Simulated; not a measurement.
With HSE06 (plane waves, PAW), BN in the NiAs type structure (P6_3/mmc) relaxes to a = 2.471 Å, c = 3.986 Å. B has 6 nearest neighbours from 1.74 Å (octahedral).

It is gapped at this level: 2.68 eV (indirect). The valence maximum lies on the Γ–M line, 35 % of the way from Γ and the conduction minimum at K (2 equivalent valleys).

An equation-of-state fit gives a bulk modulus of 416 GPa. Bader charges are B +2.14, N -2.14 e.

The cell is a constructed one: a structure type filled with these elements. Its sites differ from those of the usual phase in this space group: another stacking or structure type. The HSE06 relaxation kept the symmetry of its start; its stability against distortions is not shown here. The hybrid was solved on a coarse mesh, the path and, where they were found, the r²SCAN edge points; its band edges are the extreme levels among these.

Potentials: the later of the program's two PAW sets.
